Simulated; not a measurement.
SrSnO₃:
```yaml
crystal:
  lattice:
    - [4.10677, 0.00000, 0.00000]
    - [0.00000, 4.10677, 0.00000]
    - [0.00000, 0.00000, 4.10677]
  atoms:
    - { symbol: Sr, position: [0.50000, 0.50000, 0.50000] }
    - { symbol: Sn, position: [0.00000, 0.00000, 0.00000] }
    - { symbol: O, position: [0.50000, 0.00000, 0.00000] }
    - { symbol: O, position: [0.00000, 0.50000, 0.00000] }
    - { symbol: O, position: [0.00000, 0.00000, 0.50000] }
```

Relaxed with PBE. Special points in fractions of this cell's reciprocal vectors: Γ (0.000, 0.000, 0.000); X (0.000, 0.500, 0.000); M (0.500, 0.500, 0.000); R (0.500, 0.500, 0.500).

List the band energies nearest the valence-band maximum at these points for PBE with spin–orbit coupling (plane waves, PAW).

In eV from the valence-band maximum; about four levels below and three above (degenerate sets whole), none deeper than 8.9 eV; points with the same levels are listed once.

```json
[
 {"k": "Γ", "below": "-0.79 -0.79 -0.79 -0.79", "above": "1.02 1.02 5.22 5.22 5.22 5.22"},
 {"k": "X", "below": "-1.16 -1.16 -1.13 -1.13", "above": "5.02 5.02 6.65 6.65"},
 {"k": "M", "below": "-0.74 -0.74 -0.07 -0.07", "above": "6.77 6.77 7.55 7.55"},
 {"k": "R", "below": "0.00 0.00 0.00 0.00", "above": "5.26 5.26 5.47 5.47 5.47 5.47"}
]
```

Space group Pm-3m (cubic perovskite). The workflow started from a Materials Project entry (that database holds measured and hypothetical structures alike); the Crystallography Open Database files this formula in space group No. 221, but the cells were not matched. Whether it is the stable phase at ambient conditions was not checked. Symmetry was held in the PBE relaxation. At this level the phase is dynamically unstable (imaginary phonons).

Potentials: the later of the program's two PAW sets.
